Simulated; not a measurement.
A: La (dhcp type, space group P6_3/mmc), a = b = 3.7856 Å, c = 12.0327 Å, α = β = 90.00°, γ = 120.00°
B: LaSF (space group P4/nmm), a = 4.0547 Å, b = 4.0547 Å, c = 6.9708 Å, α = 90.00°, β = 90.00°, γ = 90.00°
C: Te (trigonal-Te type, space group P3_121), a = b = 4.624 Å, c = 5.903 Å, α = β = 90.00°, γ = 120.00°
D: MoGe2 (space group I4/mmm), a = 3.3188 Å, b = 3.3188 Å, c = 8.1931 Å, α = 90.00°, β = 90.00°, γ = 90.00°
E: MgH2 (rutile), a = b = 4.484 Å, c = 2.997 Å, α = β = γ = 90.00°

Scan: energy over volume and axial ratio (atoms clamped). One method and one kind of scan serve all of them; meshes and ranges differ. All were relaxed with their symmetry unable to fall. La is run without spin polarisation. LaSF is run without spin polarisation. MoGe2 is run without spin polarisation. Spin-orbit coupling is left out. This structure of MoGe2 comes from the Materials Project and wasn't matched to a measured cell, so whether it has been observed is unchecked.

Q: Order them by modulus against c/a change at fixed volume, (3/4V)·∂²E/∂(ln c/a)² (fitted) (lowest first) at the level r2SCAN (plane waves to 500 eV, PAW, scalar-relativistic).

A: C (13 GPa), A (20 GPa), B (39 GPa), E (48 GPa), D (147 GPa)

(A scan under strain: stresses follow from slopes of the energy per volume, elastic moduli from its curvatures.)
